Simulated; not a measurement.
Ba2MgMoO6 in space group Fm-3m (No. 225; Ba on 8c, Mg on 4b, Mo on 4a, O on 24e) under volume change, r²SCAN (plane waves, PAW), shape and atoms relaxed at each volume.

```
V (Å³/atom)  E − E(relaxed) (meV/atom)  P (GPa)  gap on the k-mesh (eV)
-----------  -------------------------  -------  ----------------------
12.082                            54.0    15.87                    2.62
12.480                            22.6     9.64                    2.57
12.878                             5.3     4.40                    2.53
13.277                             0.0     0.01                    2.50
13.675                             4.7    -3.69                    2.46
14.073                            17.9    -6.79                    2.44
14.472                            38.1    -9.38                    2.41
```

What does a third-order Birch–Murnaghan fit give for V₀, B₀ and B′?

V₀ = 13.28 Å³/atom, B₀ = 134 GPa, B′ = 4.8.

How does the gap respond to pressure near equilibrium?

dE_g/d ln V ≈ -1.1 eV, so dE_g/dP = −(dE_g/d ln V)/B₀ ≈ 8.6 meV/GPa (for the gap sampled on this mesh).

The workflow started from a Materials Project entry (that database holds measured and hypothetical structures alike); the Crystallography Open Database copy checked does not list it. Whether it is the stable phase at ambient conditions was not checked. The cell was relaxed with r²SCAN under the symmetry of its start; its stability against distortions is not shown here. The run is not spin-polarised. No Hubbard U is applied. Spin–orbit coupling is left out wherever it is not named.

Potentials: the later of the program's two PAW sets.
